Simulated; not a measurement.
A starting guess for Dy:

```
CELL_PARAMETERS angstrom
     -1.98984     1.98984     1.98984
      1.98984    -1.98984     1.98984
      1.98984     1.98984    -1.98984
ATOMIC_POSITIONS crystal
  Dy 0.00000 0.00000 0.00000
```

Spin-polarised; directions of the starting spins, atom by atom: ↑.

### Question
What pressure does DFT-r²SCAN with PAW potentials find here?

### Answer
2.2 GPa.

### Question
Cell and atoms are relaxed under the start's symmetry. What changes?

### Answer
The volume grows by 8.2 % and the energy changes by -17 meV/atom; space group Im-3m. Structure at the end of this first relaxation, on a 12×12×12 k-mesh:
```
CELL_PARAMETERS angstrom
     -2.04310     2.04310     2.04310
      2.04310    -2.04310     2.04310
      2.04310     2.04310    -2.04310
ATOMIC_POSITIONS crystal
  Dy 0.00000 0.00000 0.00000
```

The cell is a constructed one: a structure type filled with these elements; the Crystallography Open Database copy checked does not list it. It is not the phase usual at ambient conditions (space group No. 194). The cell was relaxed with r²SCAN under the symmetry of its start; its stability against distortions is not shown here. The runs shown start from the spins given; the last run of the workflow is ferromagnetic, the only order run, not a proven ground state. The cell computed holds one magnetic atom, so no antiferromagnetic order was within reach. Caveat: the relaxed cell has a spin moment of 4.5 μB, below the 5 μB of the 4f⁹ shell alone in trivalent Dy, so the 4f shell is not in the state expected of the metal, and the pressure and volume found here rest on that. Open 4f shells can also settle in a state that is not the lowest. No Hubbard U is applied. Scalar-relativistic: spin–orbit coupling is off unless named, which matters more the heavier the elements.

Potentials: the later of the program's two PAW sets.
